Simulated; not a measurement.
Al₂ZnO₄ (spinel, Fd-3m), DFT-PBEsol with PAW potentials. The conduction-band minimum lies at Γ, with 1 equivalent valley. Second derivatives d²E/dk² of the lowest band at one valley (eV·Å²), along Cartesian directions:

| direction | d²E/dk² |
|---|---|
| [100] | 22.13 |
| [010] | 22.13 |
| [001] | 22.13 |
| [110] | 22.12 |
| [101] | 22.12 |
| [011] | 22.12 |

Question: Find the principal effective masses, the density-of-states mass and the conductivity mass.

Answer: Off-diagonal terms follow from H_xy = H[110] − (H_xx + H_yy)/2, and m*/mₑ = 7.620 eV·Å² over each eigenvalue: 0.34, 0.34, 0.34. One valley's DOS mass (m₁m₂m₃)^(1/3) = 0.34, conductivity mass 3/(Σ 1/mᵢ) = 0.34 mₑ.

Question: What effective density of states Nc follows at 300 K for parabolic valleys?

Answer: Nc = 2.509e19 × 1 × (0.34)^(3/2) ≈ 5.0e18 cm⁻³.

Question: With the computed static dielectric constant 9.03 (mean of the diagonal), estimate a hydrogenic donor's binding energy and radius.

Answer: E = 13.606 eV × 0.34/9.03² ≈ 57 meV; a = 0.529 Å × ε/m* ≈ 14 Å. Semilocal masses tend to be too small where the gap is.

The cell was relaxed with PBEsol under the symmetry of its start; of distortions, only those at the zone centre were tested.

Potentials: the later of the program's two PAW sets.
